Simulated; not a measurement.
# AcTe in the rocksalt structure

Level of theory: DFT, r²SCAN, scalar-relativistic, no spin polarisation; plane waves to 600 eV with PAW datasets, 10×10×10 k-mesh, Gaussian smearing of 0.05 eV; PAW files: the program's generated set soft_2.

```
Ac Te
1.0
     0.00000    3.35040    3.35040
     3.35040    0.00000    3.35040
     3.35040    3.35040    0.00000
Ac Te
1 1
Direct
  0.50000 0.50000 0.50000
  0.00000 0.00000 0.00000
```

The start was a prototype's sites filled with these elements, not a measured cell.

The cell is relaxed to zero pressure at this level.

The cell has space group Fm-3m (read at 0.01 Å). In it the stress is 0.05, 0.05, 0.05, 0.00, 0.00, 0.00 GPa and the largest force component 0.000 eV/Å. Each change below starts from this cell, without further relaxation. Stress is in GPa, positive in compression, in the order xx, yy, zz, yz, xz, xy; energies are counted from the cell above and are free energies with the smearing's entropy, which match forces and stress in a metal.

Question: What happens when atom 1 (Ac) is moved by 0.08 Å along z?

Answer: The energy changes by 16.7 meV per cell, and the force on it along the shift is -0.419 eV/Å (−F/u = 5.24 eV/Å²). Stress: 0.04, 0.04, 0.40, 0.00, 0.00, 0.00.
```tsv
atom	Fx (eV/Å)	Fy	Fz
Ac1	0.000	0.000	-0.419
Te2	0.000	0.000	0.419
```
In a harmonic crystal the energy would rise by −½F·u = ½ × 5.24 × 0.08² eV = 16.8 meV, which matches.

Question: What stress follows from an engineering strain of -2 % in zz, atoms carried along?

Answer: 0.33, 0.33, 3.20, 0.00, 0.00, 0.00 GPa; the energy changes by 14.5 meV per cell.
The change of the stress over the strain gives a clamped-atom stiffness of about 158 GPa for this component, a secant value that lies under the elastic constant in tension and over it in compression, by several per cent for each per cent of strain.
In a harmonic crystal the energy would rise by V(½Cε² − σ₀ε), with σ₀ the stress of the unstrained cell, = 15.3 meV, close to the run's value; the rest has the sign of the anharmonic part, which a secant stiffness overstates.

Question: All atoms and the cell are disturbed at random:
```
CELL_PARAMETERS angstrom
-0.01841 3.31495 3.27822
3.28173 -0.00783 3.26765
3.38362 3.40627 -0.10973
ATOMIC_POSITIONS crystal
Ac 0.50705 0.49877 0.49786
Te 0.99295 0.00123 0.00214
```
Give the energy change, the stress and the forces.

Answer: 13.1 meV per cell; stress 0.49, -0.32, 1.11, 0.08, 0.19, -0.04 GPa.
| atom | Fx (eV/Å) | Fy | Fz |
| --- | --- | --- | --- |
| Ac1 | 0.123 | -0.151 | -0.217 |
| Te2 | -0.123 | 0.151 | 0.217 |

For elements this heavy, spin–orbit coupling would shift levels and gaps; it isn't included here. The cell is a metal with an odd number of electrons, and spin polarisation wasn't tried.

Run times: 4 timed runs behind this (r2SCAN single point; inputs of 2 atoms) took 23 s to 2.2 min of wall time each, on 2 threads (processor not recorded). The program was a development build.
